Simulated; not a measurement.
**Tetragonal deformation path in SnBi**

All numbers below come from DFT PBEsol, scalar-relativistic, plane waves, PAW. Cutoff 420 eV, Γ-centred 18×18×18 k-points, Gaussian smearing of 0.15 eV. Spin–orbit coupling is left out, which can shift energies with elements as heavy as these. No spin polarisation. Energies are free energies at this smearing, counted from the undisturbed cell; pressure is positive in compression.

The undisturbed cell (as given, not relaxed at this level; it stands at -1.7 GPa, and it needn't be the usual structure):

```
CELL_PARAMETERS angstrom
-3.08153 3.08153 1.63316
3.08153 -3.08153 1.63316
3.08153 3.08153 -1.63316
ATOMIC_POSITIONS crystal
Sn 0.00000 0.00000 0.00000
Bi 0.25000 0.75000 0.50000
```

At fixed volume and fractional coordinates, lengths along (0.000, 0.000, 1.000) are scaled against those across it; ρ is that ratio over its starting value. The cell is metallic on the mesh throughout.

| ρ | ΔE (meV/atom) |
| --- | --- |
| 0.850 | 154.5 |
| 0.920 | 37.4 |
| 1.000 | 0.0 |
| 1.100 | 27.7 |
| 1.200 | 87.7 |

Cost: 5 runs of about 7.9 core-minutes in all, on Intel Xeon Processor @ 2.50GHz (Skylake/Cascade Lake) (shared hosts).